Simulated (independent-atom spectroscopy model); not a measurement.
Calculated: refractive index n = 1 − δ + i β from Henke atomic scattering factors, independent atoms; the tables cover 30 eV to 30 keV.

The intended calculation: Zn₂PdO₄, density 6.494 g/cm³, photon energy 6403.8 eV.

Task: The run returned δ = 2.981e-06 and β = 1.793e-07. What was wrong with the input?

Result: The density was typed ten times too small, and δ and β scale with it. The sound input gives δ = 2.981e-05 and β = 1.793e-06. The typed input was:

```yaml
formula: Zn2PdO4
density: 0.6494   # g/cm3
photon_energy: 6403.8   # eV
```
